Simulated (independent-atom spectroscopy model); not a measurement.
# YNiB₄: ion backscattering

Material: YNiB₄, density 5.221 g/cm³ (from a DFT-relaxed cell). Simulated ion backscattering from a thin film (Rutherford cross sections with L'Ecuyer screening, mean atomic weights, no energy loss or resonances); ideal resolution, and atoms about as light as the ion give no peak.

Conditions: 2 MeV ⁷Li ions, scattering angle 165°.

```csv
energy (keV),assignment,relative intensity,kinematic factor,cross section (b/sr)
95,B,2.3,0.0474,0.0260
1247,Ni,50.9,0.6236,2.28
1466,Y,100.0,0.7328,4.49
```
